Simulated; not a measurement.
MnO:
```
CELL_PARAMETERS angstrom
      3.15813     0.00000     0.00000
      0.00000     4.29104     0.00000
      0.00000     0.00000     6.11270
ATOMIC_POSITIONS crystal
  Mn 0.00000 0.50000 0.64695
  Mn 0.50000 0.00000 0.35305
  Mn 0.00000 0.50000 0.14696
  Mn 0.50000 0.00000 0.85304
  O  0.50000 0.50000 0.88783
  O  0.00000 0.00000 0.11217
  O  0.00000 0.00000 0.61216
  O  0.50000 0.50000 0.38784
```
The run started spin-polarised and ended antiferromagnetic, with the first two Mn atoms listed antiparallel to the other two.

Relaxed with PBEsol. Special points in fractions of this cell's reciprocal vectors: Γ (0.000, 0.000, 0.000); X (0.500, 0.000, 0.000); S (0.500, 0.500, 0.000); Y (0.000, 0.500, 0.000); Z (0.000, 0.000, 0.500); U (0.500, 0.000, 0.500); R (0.500, 0.500, 0.500); T (0.000, 0.500, 0.500).

Question: List the band energies nearest the valence-band maximum at these points for DFT-PBEsol with PAW potentials.

Answer: In eV from the valence-band maximum; about four levels below and three above (degenerate sets whole), none deeper than 8.9 eV; points with the same levels are listed once.

| k | below | above |
|---|---|---|
| Γ ↑ | -1.92 -1.81 -1.39 -1.01 | 0.29 1.02 1.24 |
| X ↑ | -1.72 -1.72 -0.91 -0.91 | 0.97 0.97 1.81 1.81 |
| S ↑ | -0.86 -0.86 -0.14 -0.14 | 1.51 1.51 1.61 1.61 |
| Y ↑ | -1.15 -1.15 -0.66 -0.66 | 1.12 1.12 1.87 1.87 |
| Z ↑ | -1.72 -1.72 -0.82 -0.61 | 0.64 1.12 1.23 1.23 |
| U ↑ | -1.69 -1.69 -0.86 -0.86 | 0.87 0.87 1.85 1.85 |
| R ↑ | -0.87 -0.87 0.00 0.00 | 1.39 1.39 1.59 1.59 |
| T ↑ | -0.68 -0.68 -0.16 -0.16 | 0.75 0.75 1.84 1.84 1.84 1.84 |

Space group Pmmn. The first step of the workflow began from a Materials Project structure, measured or hypothetical; the Crystallography Open Database copy checked does not list it. It is not the phase usual at ambient conditions (space group No. 225). The PBEsol relaxation kept the symmetry of its start, as lowered by the spin order; of distortions, only those at the zone centre were tested, and one mode there is weakly imaginary (42i cm⁻¹). The final state is antiferromagnetic, chosen from 5 collinear starts compared on coarse meshes (ties went to the first, and starts can fall back to one state), not a proven ground state. No Hubbard U is applied. Point labels and valley counts follow the cell and symmetry of the run, lower than the named group.

Potentials: the later of the program's two PAW sets.
